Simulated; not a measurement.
La2CuO4:
```yaml
crystal:
  lattice:
    - [-1.97941, 1.97941, 6.25556]
    - [1.97941, -1.97941, 6.25556]
    - [1.97941, 1.97941, -6.25556]
  atoms:
    - { symbol: La, position: [0.64827, 0.64827, 0.00000] }
    - { symbol: La, position: [0.35173, 0.35173, 0.00000] }
    - { symbol: Cu, position: [0.00000, 0.00000, 0.00000] }
    - { symbol: O, position: [0.00000, 0.50000, 0.50000] }
    - { symbol: O, position: [0.50000, 0.00000, 0.50000] }
    - { symbol: O, position: [0.75000, 0.25000, 0.50000] }
    - { symbol: O, position: [0.25000, 0.75000, 0.50000] }
```

Relaxed with PBEsol. Special points in fractions of this cell's reciprocal vectors: Γ (0.000, 0.000, 0.000); X (0.000, 0.000, 0.500); P (0.250, 0.250, 0.250); N (0.000, 0.500, 0.000); M (0.500, 0.500, -0.500); S (0.275, 0.725, -0.275); S0 (-0.275, 0.275, 0.275); R (-0.050, 0.050, 0.500); G (0.500, 0.500, -0.050).

Q: List the band energies nearest the Fermi level at these points for PBEsol with spin–orbit coupling (plane waves, PAW).

A: In eV from the Fermi level; about four levels below and three above (degenerate sets whole), none deeper than 8.9 eV; points with the same levels are listed once.

| k | below | above |
|---|---|---|
| Γ | -0.52 -0.52 -0.44 -0.44 | 2.51 2.51 4.74 4.74 |
| X | -0.52 -0.52 -0.43 -0.43 | 2.17 2.17 2.69 2.69 |
| P | -0.50 -0.50 -0.50 -0.50 | 2.17 2.17 2.69 2.69 |
| N | -0.43 -0.43 -0.30 -0.30 | 4.25 4.25 4.75 4.75 |
| M | -0.70 -0.70 -0.63 -0.63 | 3.29 3.29 4.88 4.88 |
| S | -0.43 -0.43 -0.26 -0.26 | 4.38 4.38 4.59 4.59 |
| R | -0.52 -0.52 -0.41 -0.41 | 2.07 2.07 2.77 2.77 |

Space group I4/mmm. The workflow started from a Materials Project entry (that database holds measured and hypothetical structures alike); the Crystallography Open Database copy checked does not list it. COD files the formula under space group No. 64, 69. Its standing as an ambient phase is unchecked. The cell was relaxed with PBEsol under the symmetry of its start; its stability against distortions is not shown here. The run is not spin-polarised. No Hubbard U is applied. Without spin polarisation and U, an open-shell compound can come out a false metal.

Potentials: the later of the program's two PAW sets.
